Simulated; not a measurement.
CdF₂:
```xyz
3
Lattice="0.0000 2.6489 2.6489 2.6489 0.0000 2.6489 2.6489 2.6489 0.0000" Properties=species:S:1:pos:R:3 pbc="T T T"
Cd     0.0000     0.0000     0.0000
F      1.3245     1.3245     1.3245
F      3.9734     3.9734     3.9734
```

Relaxed with LDA.

**Question.** Decompose the optical modes at the zone centre into irreducible representations, and say which are infrared and Raman allowed.

**Answer.** Point group m-3m: Γ_opt = T1u + T2g. Infrared: T1u. Raman: T2g.

**Question.** Assign frequencies (DFPT, the unnamed program at the LDA level (PAW); without the LO–TO term).

**Answer.** T1u 237, T2g 318 cm⁻¹.

Space group Fm-3m (fluorite). Symmetry was held in the LDA relaxation.

Potentials: the earlier of the program's two PAW sets. The files were generated under PBE; for other functionals the program regenerates the frozen cores, and for LDA and PBEsol the local potential too.
